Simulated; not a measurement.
A relaxed structure of TiSi$_{2}$. Space group Fddd (No. 70), AFLOW prototype A2B_oF24_70_e_a (C54, as in TiSi2). These are r2SCAN (plane waves to 500 eV, PAW, scalar-relativistic) values and carry that method's errors.

```xyz
6
Lattice="0.0000 4.1148 4.2603 2.3895 0.0000 4.2603 2.3895 4.1148 0.0000" Properties=species:S:1:pos:R:3 pbc="T T T"
Si     2.3895     5.4524     4.2603
Si     2.3895     2.7773     4.2603
Si     3.5842     4.8347     6.3905
Si     3.5842     7.5098     6.3905
Ti     0.0000     0.0000     0.0000
Ti     1.1947     2.0574     2.1302
```

```yaml
volume_per_atom: 13.96 Å³
band_gap: no gap (metallic)
Density of states at the Fermi level: about 0.36 states/eV/atom (0.05 eV Fermi–Dirac broadening, 13×13×13 k-mesh)
shortest_distances: Si–Si 2.52 Å; Si–Ti 2.55 Å; Ti–Ti 3.19 Å
k-mesh: 13×13×13
```

Band energies at high-symmetry points (eV from the Fermi level; labels of this space group; no spin-orbit coupling), from −5 eV up to 2.5 eV:

| point | energies |
|---|---|
| Γ | -4.07 -3.91 -2.79 -2.45 -2.33 -2.03 -1.57 -1.00 2.26 |
| Y | -2.65 -2.65 -2.53 -2.53 -0.93 -0.93 1.38 1.38 |
| T | -1.36 -1.36 -1.17 -1.17 -0.72 -0.72 0.90 0.90 2.46 2.46 |
| Z | -3.18 -3.18 -1.78 -1.78 -1.08 -1.08 0.81 0.81 |
| Σ0 | -3.69 -2.53 -2.23 -1.48 -0.47 0.05 0.16 0.78 1.02 1.91 |
| U0 | -3.69 -2.53 -2.23 -1.48 -0.47 0.05 0.16 0.78 1.02 1.91 |
| C0 | -2.92 -2.92 -2.54 -2.54 -1.83 -1.83 -1.50 -1.50 1.49 1.49 2.33 2.33 |
| A0 | -2.92 -2.92 -2.54 -2.54 -1.83 -1.83 -1.50 -1.50 1.49 1.49 2.33 2.33 |

No spin polarisation in the result.

The run could not lose the symmetry of its start; a randomly shaken copy of 12 atoms returns to this structure.
